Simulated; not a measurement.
Molecular dynamics on a 2×2×2 supercell (32 atoms) of Li3Bi (BiF3 type), relaxed with r2SCAN. Forces come from PBEsol: constant energy and volume (NVE), velocities drawn at 1300 K, steps of 1 fs. Spin polarisation is off, nuclei are classical, and the run is far too short for thermal averages. The structure comes from a prototype and may be hypothetical.

```yaml
crystal:
  lattice:
    - [0.0, 6.7013892097, 6.7013892097]
    - [6.7013892097, 0.0, 6.7013892097]
    - [6.7013892097, 6.7013892097, 0.0]
  atoms:
    - { symbol: Li, position: [0.125, 0.125, 0.125] }
    - { symbol: Li, position: [0.375, 0.375, 0.375] }
    - { symbol: Li, position: [0.25, 0.25, 0.25] }
    - { symbol: Bi, position: [0.0, 0.0, 0.0] }
    - { symbol: Li, position: [0.125, 0.125, 0.625] }
    - { symbol: Li, position: [0.375, 0.375, 0.875] }
    - { symbol: Li, position: [0.25, 0.25, 0.75] }
    - { symbol: Bi, position: [0.0, 0.0, 0.5] }
    - { symbol: Li, position: [0.125, 0.625, 0.125] }
    - { symbol: Li, position: [0.375, 0.875, 0.375] }
    - { symbol: Li, position: [0.25, 0.75, 0.25] }
    - { symbol: Bi, position: [0.0, 0.5, 0.0] }
    - { symbol: Li, position: [0.125, 0.625, 0.625] }
    - { symbol: Li, position: [0.375, 0.875, 0.875] }
    - { symbol: Li, position: [0.25, 0.75, 0.75] }
    - { symbol: Bi, position: [0.0, 0.5, 0.5] }
    - { symbol: Li, position: [0.625, 0.125, 0.125] }
    - { symbol: Li, position: [0.875, 0.375, 0.375] }
    - { symbol: Li, position: [0.75, 0.25, 0.25] }
    - { symbol: Bi, position: [0.5, 0.0, 0.0] }
    - { symbol: Li, position: [0.625, 0.125, 0.625] }
    - { symbol: Li, position: [0.875, 0.375, 0.875] }
    - { symbol: Li, position: [0.75, 0.25, 0.75] }
    - { symbol: Bi, position: [0.5, 0.0, 0.5] }
    - { symbol: Li, position: [0.625, 0.625, 0.125] }
    - { symbol: Li, position: [0.875, 0.875, 0.375] }
    - { symbol: Li, position: [0.75, 0.75, 0.25] }
    - { symbol: Bi, position: [0.5, 0.5, 0.0] }
    - { symbol: Li, position: [0.625, 0.625, 0.625] }
    - { symbol: Li, position: [0.875, 0.875, 0.875] }
    - { symbol: Li, position: [0.75, 0.75, 0.75] }
    - { symbol: Bi, position: [0.5, 0.5, 0.5] }
kpoints:
  mp_grid: { grid: [2, 2, 2] }
hamiltonian:
  xc: pbesol
scf:
  occupations: { method: fermi_dirac, width: 0.112 }
md:
  ensemble: nve
  temperature: 1300
  timestep: 1.0
  n_steps: 40
  initial_velocities: maxwell_boltzmann
  seed: 59
```

Run as `dft run input.yaml --threads 4 --pin off --max-ram 3686MiB --backend cpu --events-out ev --progress --plain --runs-dir out`. It took 5.2 min on 4 threads of Arm Neoverse V1, with other jobs on the host, load about 0.5 per core; peak host memory 2.4 GiB.

Q: How do temperature and energy develop?

A: The temperature starts at 1300 K, is lowest at step 27 (433 K, 27 fs) and ends at 667 K. The atoms start on their lattice sites with kinetic energy alone, so much of it first passes into potential energy. The conserved energy stays within 0.08 meV an atom. 
```
step  t (fs)  T (K)  free energy F from step 0 (meV/atom)  kinetic energy (meV/atom)  largest force (eV/Å)
   0       0   1300                                   0.0                      162.8                  0.00
   1       1   1297                                   0.4                      162.4                  0.09
   2       2   1289                                   1.4                      161.4                  0.18
   3       3   1275                                   3.2                      159.6                  0.28
   4       4   1255                                   5.6                      157.2                  0.38
   5       5   1230                                   8.7                      154.1                  0.48
   6       6   1201                                  12.4                      150.4                  0.58
   7       7   1167                                  16.7                      146.1                  0.68
   8       8   1128                                  21.5                      141.3                  0.78
   9       9   1086                                  26.8                      136.0                  0.89
  10      10   1041                                  32.5                      130.3                  0.99
  11      11    993                                  38.5                      124.3                  1.09
  12      12    943                                  44.8                      118.0                  1.19
  13      13    891                                  51.2                      111.6                  1.28
  14      14    840                                  57.7                      105.2                  1.37
  15      15    788                                  64.1                       98.7                  1.45
  16      16    738                                  70.4                       92.4                  1.53
  17      17    690                                  76.5                       86.4                  1.60
  18      18    644                                  82.3                       80.6                  1.65
  19      19    601                                  87.6                       75.3                  1.70
  20      20    562                                  92.4                       70.4                  1.74
  21      21    528                                  96.7                       66.1                  1.76
  22      22    499                                 100.4                       62.4                  1.77
  23      23    475                                 103.4                       59.4                  1.77
  24      24    456                                 105.8                       57.1                  1.76
  25      25    443                                 107.4                       55.4                  1.73
  26      26    435                                 108.4                       54.5                  1.70
  27      27    433                                 108.7                       54.2                  1.65
  28      28    435                                 108.3                       54.5                  1.60
  29      29    443                                 107.4                       55.4                  1.53
  30      30    454                                 106.0                       56.9                  1.46
  31      31    470                                 104.0                       58.8                  1.38
  32      32    488                                 101.8                       61.1                  1.30
  33      33    509                                  99.2                       63.7                  1.21
  34      34    531                                  96.3                       66.5                  1.15
  35      35    555                                  93.4                       69.4                  1.12
  36      36    579                                  90.4                       72.5                  1.09
  37      37    602                                  87.4                       75.4                  1.06
  38      38    625                                  84.5                       78.3                  1.07
  39      39    647                                  81.8                       81.0                  1.07
  40      40    667                                  79.3                       83.5                  1.08
```

Positions (Å) and forces (eV/Å) at step 40:
```
Li   1.546   1.343   1.911    -0.005   0.691  -0.007
Li   5.024   5.320   5.083    -0.211   0.235   0.074
Li   3.684   3.552   3.677    -0.100  -0.275  -0.397
Bi   0.125  -0.009  -0.006    -0.419  -0.495  -0.016
Li   4.894   4.951   1.437     0.137  -0.050   0.214
Li   8.626   8.207   5.061    -0.491   0.325  -0.239
Li   6.056   6.440   3.173     0.808   0.173  -0.132
Bi   3.264   3.271   0.010     0.100   0.056   0.074
Li   5.026   1.436   4.816     0.128   0.133   0.416
Li   8.117   4.709   8.192     0.325   0.053   0.208
Li   5.986   3.790   6.564     0.863  -0.272   0.020
Bi   3.335  -0.087   3.355     0.231   0.042   0.387
Li   8.570   4.818   4.837    -0.435   0.322   0.176
Li  11.867   8.546   8.156    -0.101  -0.208   0.235
Li   9.807   6.660   6.833     0.148  -0.114   0.023
Bi   6.665   3.277   3.326    -0.317   0.584  -0.305
Li   1.918   4.967   4.830    -0.317  -0.039   0.504
Li   4.897   8.277   8.456     0.228   0.052  -0.082
Li   3.125   7.305   6.323     0.026  -0.592   0.062
Bi  -0.041   3.402   3.375     0.123  -0.391   0.102
Li   4.933   8.593   4.812     0.313  -0.144   0.268
Li   8.694  11.854   8.265    -0.489  -0.112   0.061
Li   6.744   9.962   6.756     0.004   0.097  -0.192
Bi   3.300   6.783   3.252    -0.007  -0.413  -0.074
Li   5.027   5.247   8.499    -0.112  -0.246  -0.132
Li   7.886   8.720  12.021     0.134  -0.101  -0.043
Li   6.744   6.116  10.349    -0.009   0.697  -0.176
Bi   3.356   3.438   6.684    -0.145  -0.325  -0.219
Li   8.331   8.345   8.219    -0.064   0.112   0.294
Li  11.551  11.781  12.025     0.160  -0.213  -0.510
Li   9.623   9.468   9.975     0.274   0.677   0.103
Bi   6.873   6.745   6.828    -0.782  -0.259  -0.697
```
